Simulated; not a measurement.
CdS (wurtzite, P6_3mc) under volume change, the unnamed program at the HSE06 level (PAW), shape and atoms relaxed at each volume.

| V (Å³/atom) | E − E(relaxed) (meV/atom) | P (GPa) | gap on the k-mesh (eV) |
|---|---|---|---|
| 23.216 | 45.3 | 6.89 | 2.42 |
| 23.981 | 19.0 | 4.20 | 2.34 |
| 24.746 | 4.5 | 1.93 | 2.26 |
| 25.512 | 0.0 | -0.01 | 2.18 |
| 26.277 | 4.0 | -1.65 | 2.10 |
| 27.042 | 15.3 | -3.04 | 2.02 |
| 27.808 | 32.7 | -4.22 | 1.94 |

Question: What does a third-order Birch–Murnaghan fit give for V₀, B₀ and B′?

Answer: V₀ = 25.51 Å³/atom, B₀ = 59.3 GPa, B′ = 4.5.

Question: How does the gap respond to pressure near equilibrium?

Answer: dE_g/d ln V ≈ -2.7 eV, so dE_g/dP = −(dE_g/d ln V)/B₀ ≈ 45 meV/GPa (for the gap sampled on this mesh).

Symmetry was held in the HSE06 relaxation. Spin–orbit coupling is left out wherever it is not named.

Potentials: the earlier of the program's two PAW sets. The files were generated under PBE; for other functionals the program regenerates the frozen cores, and for LDA and PBEsol the local potential too.
